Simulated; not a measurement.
**LaF: balancing the decomposition**

All numbers below come from an electronic-structure code, DFT PBE, scalar-relativistic, plane waves, PAW. All cells share a 420 eV cutoff and Γ-centred k meshes spaced at most about 0.3 Å⁻¹ (about 0.25 or finer for metals, 2π included). No spin polarisation.

The zero of energy is the elements' standard structures at the same level (F₂ as a molecule); no fitted shifts are applied.

All energies are static (0 K, no zero-point motion).

A trial structure of LaF (reached from: BaO type (P6_3/mmc); relaxed: space group P6_3/mmc (No. 194), a = 4.035 Å, c = 5.740 Å) has a formation energy of -2.379 eV/atom. At its composition the lowest mixture among the elements and 1 reference phase computed alike (others may be missing) consists of these:

| phase | source | ΔE_f (eV/atom) |
| --- | --- | --- |
| La (solid) | element | 0.000 |
| LaF3 (P-3c1) | Materials Project | -4.139 |

Task: Write the balanced decomposition and find its energy per atom, per formula unit and per mole of formula units.

Result: Balancing La and F gives 3 LaF → 2 La + LaF3. The left side holds 6 atoms, and the products take 2/6 (La) and 4/6 (LaF3) of them. The mixture therefore lies at 2/6 × (0.000) + 4/6 × (-4.139) = -2.759 eV/atom. The reaction energy is -2.759 − (-2.379) = -0.380 eV/atom. Times 2 atoms that is -0.760 eV per LaF, and times 96.485 it is -73 kJ per mole of LaF. Decomposition is downhill, so the trial structure is unstable against this mixture.
